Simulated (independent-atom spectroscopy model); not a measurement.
**H₇BrO₃: core-loss edges**

Material: H₇BrO₃, density 1.996 g/cm³ (from a DFT-relaxed cell). Simulated for a thin specimen: atoms × partial cross section (first Born approximation, Dirac-Hartree-Slater continuum), single scattering, no white lines or giant resonances. Listed are K, p, d and f edges from 35 to 3200 eV; where a pair is split by more than 0.35 of the window only the lower edge is given, and overlap of windows is ignored.

Conditions: 300 keV beam, collection semi-angle 10 mrad, window 200 eV.

```csv
edge (eV),assignment,relative intensity,cross section (b)
69,"Br M4,5",100.0,145000
182,"Br M2,3",7.9,11500
532,O K,4.2,2010
1550,"Br L2,3",0.41,587
```

Q: How do the shares of the listed intensity compare with the atomic fractions?

A: Br: 96.3 % of the intensity, 9.1 % of the atoms; O: 3.7 % of the intensity, 27.3 % of the atoms. Partial cross sections fall steeply with edge energy. No peak is listed for H (not excited, outside the range or under the cut).
